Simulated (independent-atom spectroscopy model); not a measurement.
Simulated survey. Each area is atoms × Dirac-Hartree-Slater cross section × dipole angular factor (unpolarised light) × TPP-2M mean free path, with flat transmission and tabulated elemental binding energies, so there are no chemical shifts. The TPP-2M gap parameter is set to 0, which shortens the paths if the solid is an insulator. At this photon energy non-dipole terms are ignored and TPP-2M is extrapolated. Listed are full shells bound by more than 14 eV, with kinetic energy above 150 eV and area above 1 % of the strongest (a doublet is listed only if both partners pass the cuts on binding and kinetic energy, and then whole if its stronger partner passes 1 %); Auger lines and the 2s levels of N, O and F are left out, and shallow levels are bands in real solids. Conditions: photon energy 5414.7 eV, 45° between source and analyser; density 10.48 g/cm³.

**Question.** Which composition gives this spectrum?

```tsv
binding energy (eV)	relative intensity
24.1	1.7
30.3	0.99
47.3	4.2
50.5	2.3
52.0	1.0
81.4	3.1
120.8	5.5
124.9	3.0
180.1	5.8
182.4	10.8
191.2	7.9
307.2	8.2
311.9	5.8
339.7	13.0
388.7	7.3
480.5	5.9
496.5	25.0
521.3	13.9
628.1	15.3
1217.0	35.7
1248.1	19.3
1414.6	30.2
1528.0	49.0
1576.0	35.2
1950.0	44.1
2173.0	22.5
2398.0	15.0
3004.0	100.0
3146.0	53.4
3412.0	37.8
```

In this model the signal per atom, relative to the largest, is 0.980 for the peak at 1528.0, 1.00 for the peak at 3004.0, 0.357 for the peak at 1217.0.

A. Yb₄Ge₆Rh₇
B. YbGeRh
C. YbGe₂Rh₂
D. Yb₂Ge₃Rh

**Answer.** C. Assignments: 24.1 Yb 5p3/2, 30.3 Yb 5p1/2, 47.3 Rh 4p3/2, 50.5 Rh 4p1/2, 52.0 Yb 5s, 81.4 Rh 4s, 120.8 Ge 3p3/2, 124.9 Ge 3p1/2, 180.1 Ge 3s, 182.4 Yb 4d5/2, 191.2 Yb 4d3/2, 307.2 Rh 3d5/2, 311.9 Rh 3d3/2, 339.7 Yb 4p3/2, 388.7 Yb 4p1/2, 480.5 Yb 4s, 496.5 Rh 3p3/2, 521.3 Rh 3p1/2, 628.1 Rh 3s, 1217.0 Ge 2p3/2, 1248.1 Ge 2p1/2, 1414.6 Ge 2s, 1528.0 Yb 3d5/2, 1576.0 Yb 3d3/2, 1950.0 Yb 3p3/2, 2173.0 Yb 3p1/2, 2398.0 Yb 3s, 3004.0 Rh 2p3/2, 3146.0 Rh 2p1/2, 3412.0 Rh 2s. Intensity over signal per atom gives Yb 49.0/0.980 ≈ 50, Rh 100.0/1.00 ≈ 100, Ge 35.7/0.357 ≈ 100, in the ratio 1 : 2 : 2.
